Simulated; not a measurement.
**Two states of MnSb**

```xyz
4
Lattice="5.6903 2.8451 2.8451 2.8451 5.6903 2.8451 2.8451 2.8451 5.6903" Properties=species:S:1:pos:R:3 pbc="T T T"
Mn    0.0000    0.0000    0.0000
Mn    5.6903    5.6903    5.6903
Sb    2.8451    2.8451    2.8451
Sb    8.5354    8.5354    8.5354
```

Method: LDA, with U_eff = 4.35 eV on Mn d (all-electron-ortho-atomic projectors); PAW, plane waves to 420 eV, 6×6×6 Γ-centred mesh, fermi-dirac occupations (width 0.027 eV), atoms fixed.

State A: Mn1 up, Mn2 up (collinear spin). State B: Mn1 up, Mn2 down (collinear spin).

Q: Compare the two self-consistent states.

A: State A is lower by 134.1 meV an atom at zero smearing; in free energy at this smearing B lies +133.3 meV an atom from A.

```tsv
state	free energy (meV/atom)	largest moment in a small sphere (μB)	net moment (μB/cell)	gap on mesh (eV)	pressure (GPa)	largest force (eV/Å)
A	0.0	4.33	8.45	metal	-1.9	0.00
B	133.3	4.34	0.00	metal	-0.6	0.00
```

Origin: a known structure type with other elements, at an estimated volume, so it need not be a known compound. Caveats: the k mesh is coarse if the cell is a metal.

Cost: of two timed runs behind this (inputs of 4 atoms), the shorter took 49 s of wall time and the longer 54 s, on one thread (processor not recorded). The program was a development build.
